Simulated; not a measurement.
HgI₂:
```cif
data_Hg4I8
_chemical_formula_sum 'Hg4 I8'
_space_group_name_H-M_alt 'Cmc21'
_space_group_IT_number 36
_space_group_name_Hall 'C 2c -2'
_cell_length_a 5.40766
_cell_length_b 7.57256
_cell_length_c 14.47044
_cell_angle_alpha 90.000
_cell_angle_beta 90.000
_cell_angle_gamma 90.000
loop_
_space_group_symop_operation_xyz
  'x, y, z'
  '-x, -y, z+1/2'
  '-x, y, z'
  'x, -y, z+1/2'
  'x+1/2, y+1/2, z'
  '-x+1/2, -y+1/2, z+1/2'
  '-x+1/2, y+1/2, z'
  'x+1/2, -y+1/2, z+1/2'
loop_
_atom_site_label
_atom_site_type_symbol
_atom_site_symmetry_multiplicity
_atom_site_Wyckoff_symbol
_atom_site_fract_x
_atom_site_fract_y
_atom_site_fract_z
_atom_site_occupancy
Hg1 Hg 4 a 0.00000 0.34984 0.00074 1
I1 I 4 a 0.00000 0.60119 0.12749 1
I2 I 4 a 0.00000 0.09599 0.87506 1
```
(The calculation used a cell of 6 atoms; values per cell refer to that cell.)

Relaxed at zero pressure with PBE in a plane-wave PAW code.

**Question.** The volume is lowered by 6 % and shape and atoms relax at that volume. What pressure results, and how do the axes share the change?

**Answer.** 0.2 GPa; a -2.5 %, b -1.0 %, c -2.6 %; the energy rises by 1 meV/atom. The split among the axes is rough: the relaxation stopped with stresses of 0.17, 0.22 and 0.20 GPa along a, b and c, and a crystal this soft changes shape under small differences in stress.

**Question.** The gap sampled on the k-mesh is 2.40 eV before. And after?

**Answer.** 2.30 eV.

**Question.** Give the new structure.

**Answer.** 
Space group Cmc2₁ (No. 36); a = 5.2703 Å, b = 7.4949 Å, c = 14.1014 Å, α = β = γ = 90.00°

```csv
atom,site,symmetry,x,y,z
Hg,4a,m..,0.0000,0.3471,0.0008
I,4a,m..,0.0000,0.6030,0.1304
I,4a,m..,0.0000,0.0888,0.8721
```

The phase is kept; no other phase was compared at this pressure.

Space group Cmc2_1. The first step of the workflow began from a Materials Project structure, measured or hypothetical; the Crystallography Open Database files this formula in space group No. 36, but the cells were not matched. Whether it is the stable phase at ambient conditions was not checked. The cell was relaxed with PBE under the symmetry of its start; its stability against distortions is not shown here. The volume lies over 15 % above that of the usual cell of this phase: another minimum, or an error of the functional. A crystal of weakly bound molecules computed without a dispersion correction: the cell and the soft elastic constants depend strongly on that. Scalar-relativistic: spin–orbit coupling is off unless named, which matters more the heavier the elements.

Potentials: the later of the program's two PAW sets.
